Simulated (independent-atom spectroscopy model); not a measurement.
**Microprobe k-ratios of Ta₅As₄**

Material: Ta₅As₄, density 12.15 g/cm³ (from a cell in the Crystallography Open Database). Simulated microprobe data: single-scattering Monte Carlo (8000 tracks, Dirac elastic cross sections, Joy-Luo stopping), k-ratios against notional pure-element standards, absorption on the way out, no fluorescence or Coster-Kronig feeding. H to Be give no line.

Input settings:

```yaml
task: "epma"
elements: ["Ta", "As"]
counts: [5, 4]
density: 12.15   # g/cm^3
beam_energy: 20.0   # keV
take_off_angle: 52.5   # deg
```

Beam 20 keV at normal incidence, take-off angle 52.5°.

```
 line  mass share (%)  k-ratio  k / mass fraction  escaping fraction  mean depth (nm)
Ta Lα            75.1    0.721               0.96               0.97              170
As Lα            24.9    0.219               0.88               0.54              250
```

Run: 0.60 s of CPU time on 1 thread of Intel(R) Xeon(R) Processor @ 2.60GHz (shared host), peak memory 0.87 GiB. The time includes the standards where they had not yet been cached.
